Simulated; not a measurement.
A starting guess for Si2Mo:

```
CELL_PARAMETERS angstrom
      0.00000     3.03949     3.03949
      3.03949     0.00000     3.03949
      3.03949     3.03949     0.00000
ATOMIC_POSITIONS crystal
  Mo 0.00000 0.00000 0.00000
  Si 0.25000 0.25000 0.25000
  Si 0.75000 0.75000 0.75000
```

Question: What pressure does the unnamed program at the PBE level (PAW) find here?

Answer: -11.9 GPa.

Question: Cell and atoms are relaxed under the start's symmetry. What changes?

Answer: The volume shrinks by 11.0 % and the energy changes by -83 meV/atom; space group Fm-3m. Structure at the end of this first relaxation, on a coarse k-mesh:
```
CELL_PARAMETERS angstrom
      0.00000     2.92339     2.92339
      2.92339     0.00000     2.92339
      2.92339     2.92339     0.00000
ATOMIC_POSITIONS crystal
  Mo 0.00000 0.00000 0.00000
  Si 0.25000 0.25000 0.25000
  Si 0.75000 0.75000 0.75000
```

The cell is a constructed one: a structure type filled with these elements; neither database checked (COD, Materials Project) lists it. It is not the phase usual at ambient conditions (space group No. 139). Symmetry was held in the PBE relaxation; its stability against distortions is not shown here. The run is not spin-polarised.

Potentials: the later of the program's two PAW sets.
